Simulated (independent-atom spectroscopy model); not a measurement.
Simulated ion backscattering from a thin film (Rutherford cross sections with L'Ecuyer screening, mean atomic weights, no energy loss or resonances); ideal resolution, and atoms about as light as the ion give no peak. Conditions: 2 MeV ⁷Li ions, scattering angle 165°.

Q: Which composition gives this spectrum?

```
energy (keV)  relative intensity
        1366                41.8
        1543                86.9
        1639               100.0
```

In this model the signal per atom, relative to the largest, is 0.314 for the peak at 1366, 0.652 for the peak at 1543, 1.00 for the peak at 1639.

A. LaGePd
B. La₂Ge₃Pd₂
C. LaGe₂Pd₂
D. La₃Ge₄Pd₄

A: D. Assignments: 1366 Ge, 1543 Pd, 1639 La. Intensity over signal per atom gives Ge 41.8/0.314 ≈ 130, Pd 86.9/0.652 ≈ 130, La 100.0/1.00 ≈ 100, in the ratio 4 : 4 : 3.
